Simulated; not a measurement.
**Question.** Monolayer Nb$_{2}$F$_{2}$N (M2XT2 MXene (hcp sites)-type, P-3m1 in the vacuum cell, 5 atoms) is relaxed with DFT-PBE with PAW potentials. What in-plane lattice and thickness result?

**Answer.** a = 2.972 Å; 5.61 Å between the outermost nuclei.

Electronic character: metallic. Work function: 4.34 eV. Gap with spin–orbit coupling: none. Highest zone-centre frequency: 17.55 THz. Dynamical stability at Γ: no clearly imaginary mode.

The layer was typed in or built on a layer type; whether it exists free-standing was not checked. Symmetry was held in the PBE relaxation. The workflow began spin-polarised and lost its moments. As this level gives no gap, phonon frequencies hold no LO–TO term and depend on the k-mesh and smearing (Fermi–Dirac, 0.1 eV here). Scalar-relativistic: spin–orbit coupling is off unless named, which matters more the heavier the elements.

Potentials: the later of the program's two PAW sets.
